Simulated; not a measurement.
A starting guess for SiW:

```yaml
crystal:
  lattice:
    - [3.09211, 0.00000, 0.00000]
    - [0.00000, 3.09211, 0.00000]
    - [0.00000, 0.00000, 3.09211]
  atoms:
    - { symbol: W, position: [0.00000, 0.00000, 0.00000] }
    - { symbol: Si, position: [0.50000, 0.50000, 0.50000] }
```

### Question
What pressure does r²SCAN (plane waves, PAW) find here?

### Answer
-12.2 GPa.

### Question
Cell and atoms are relaxed under the start's symmetry. What changes?

### Answer
The volume shrinks by 5.3 % and the energy changes by -31 meV/atom; space group Pm-3m. Structure at the end of this first relaxation, on a coarse k-mesh:
```yaml
crystal:
  lattice:
    - [3.03647, 0.00000, 0.00000]
    - [0.00000, 3.03647, 0.00000]
    - [0.00000, 0.00000, 3.03647]
  atoms:
    - { symbol: W, position: [0.00000, 0.00000, 0.00000] }
    - { symbol: Si, position: [0.50000, 0.50000, 0.50000] }
```

A made-up cell: these elements were put on the sites of a structure type; neither database checked (COD, Materials Project) lists it. Whether it is the stable phase at ambient conditions was not checked. The r²SCAN relaxation kept the symmetry of its start; whether a distortion lowers the energy is not shown. The run is not spin-polarised. Spin–orbit coupling is left out wherever it is not named.

Potentials: the earlier of the program's two PAW sets. The files were generated under PBE; for other functionals the program regenerates the frozen cores, and for LDA and PBEsol the local potential too.
